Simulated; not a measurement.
Values for one crystal, relaxed and computed with an electronic-structure code at the PBEsol level (PAW); other levels are named.

- Volume per atom: 45.78 Å³
- Band gap: 3.85 eV (indirect)
- Formation energy from the elements (no fitted shifts): -1.54 eV/atom
- Gap with spin–orbit coupling: 3.59 eV
- Smallest direct gap on the standard path: 3.92 eV
- Bulk modulus (Birch–Murnaghan fit): 12.8 GPa
- Electron effective mass with spin–orbit coupling: 0.26 mₑ (isotropic)

Question: Which compound is it?
(A) CsSnI3, Pnma (Cs on 4c, Sn on 4a, I on 4c, I on 8d)
(B) CdTe, P3_121 (Cd on 3a, Te on 3b)
(C) CsI, CsCl type
(D) MgTePb2O6, Fm-3m (Mg on 4a, Te on 4b, Pb on 8c, O on 24e)

Answer: C, CsI, CsCl type

Space group Pm-3m (CsCl type). The PBEsol relaxation kept the symmetry of its start. The references are the lowest solids computed at this level, not always the standard phases. Spin–orbit coupling is left out wherever it is not named.

Potentials: the later of the program's two PAW sets.
